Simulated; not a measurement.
BeO in space group P6_3mc (No. 186; Be on 2a, Be on 2b, O on 2a, O on 2b) at seven volumes, LDA (plane waves, PAW), shape and atoms relaxed at each. One row is withheld.

```
V (Å³/atom)  P (GPa)  gap on the k-mesh (eV)
-----------  -------  ----------------------
6.050          26.02                    7.94
6.249          16.06                    7.85
6.449              ?                       ?
6.648          -0.02                    7.68
6.848          -6.50                    7.60
7.047         -12.13                    7.30
7.246         -17.03                    7.02
```

Task: Fit the shown pressures and predict the withheld one.

Result: P = (3/2)B₀(x^(7/2) − x^(5/2))[1 + (3/4)(B′ − 4)(x − 1)] with x = (V₀/V)^(2/3). Least squares on the six rows gives V₀ = 6.648 Å³/atom, B₀ = 232 GPa, B′ = 3.72. At V = 6.449, x = 1.0205 and P = 7.46 GPa. The run itself gave 7.45 GPa.

Task: Do the same for the gap.

Result: A parabola in y = ln(V/V₀) gives E_g = 7.71 + (-5.1)y + (-31)y² eV; at y = -0.0304 that is 7.83 eV. The run gave 7.76 eV, so one smooth curve does not hold; the edges may move to other bands or points.

The cell is a constructed one: a structure type filled with these elements. Its sites differ from those of the usual phase in this space group: another stacking or structure type. The LDA relaxation kept the symmetry of its start; phonons on a q-mesh show no instability.

Potentials: the later of the program's two PAW sets.
